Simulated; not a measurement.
The relaxed structure here is a generated cell of Mo: the first start was made by placing the elements on the sites of a structure type, and the end was not matched to a known phase here, so it may be hypothetical. Known forms of Mo include space group No. 229.

One stationary structure of Mo. The numbers are results of PBEsol (plane waves to 420 eV, PAW, scalar-relativistic), not measurements.

```xyz
1
Lattice="2.5693 0.0000 0.0000 0.0000 2.5693 0.0000 0.0000 0.0000 2.5693" Properties=species:S:1:pos:R:3 pbc="T T T"
Mo     0.0000     0.0000     0.0000
```

Task: Determine the symmetry and give the standard cell with its independent sites.

Result: Space group Pm-3m (No. 221); a = b = c = 2.5693 Å, α = β = γ = 90.00°

```
atom  site  symmetry       x       y       z
----  ----  --------  ------  ------  ------
Mo      1a      m-3m  0.0000  0.0000  0.0000
```

This is the simple cubic type.

Task: Give the shortest distances between elements (the closest pairs, up to four, under 3.6 Å).

Result: Mo–Mo 2.57 Å.

- Volume per atom: 16.96 Å³
- Band gap: no gap (metallic)
- Density of states at the Fermi level: about 1.3 states/eV/atom (0.05 eV Fermi–Dirac broadening, 18×18×18 k-mesh)

No spin polarisation in the result.

The run could not lose the symmetry of its start: the end is stationary, and may be a saddle point rather than a minimum.
